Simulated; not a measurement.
The relaxed structure here is a generated cell of Zn: the first start was made by a random draw of sites in a space group, and the end was not matched to a known phase here, so it may be hypothetical. Known forms of Zn include space group No. 194.

One stationary structure of Zn. These are PBE (plane waves to 420 eV, PAW, scalar-relativistic) values and carry that method's errors.

```xyz
1
Lattice="2.6303 0.0000 0.0000 0.0000 2.6303 0.0000 0.0000 0.0000 2.6303" Properties=species:S:1:pos:R:3 pbc="T T T"
Zn     1.3151     1.3151     1.3151
```

Task: Determine the symmetry and give the standard cell with its independent sites.

Result: Space group Pm-3m (No. 221); a = 2.630 Å, b = 2.630 Å, c = 2.630 Å, α = 90.00°, β = 90.00°, γ = 90.00°

| atom | site | symmetry | x | y | z |
|---|---|---|---|---|---|
| Zn | 1b | m-3m | 0.5000 | 0.5000 | 0.5000 |

This is the AFLOW prototype A_cP1_221_a (A_h).

Task: Give the shortest distances between elements (the closest pairs, up to four, under 3.6 Å).

Result: Zn–Zn 2.63 Å.

* **Volume per atom**: 18.20 Å³
* **Band gap**: no gap (metallic)
* **Density of states at the Fermi level**: about 0.33 states/eV/atom (0.05 eV Fermi–Dirac broadening, 18×18×18 k-mesh)

No spin polarisation in the result.

The run could not lose the symmetry of its start: the end is stationary, and may be a saddle point rather than a minimum.
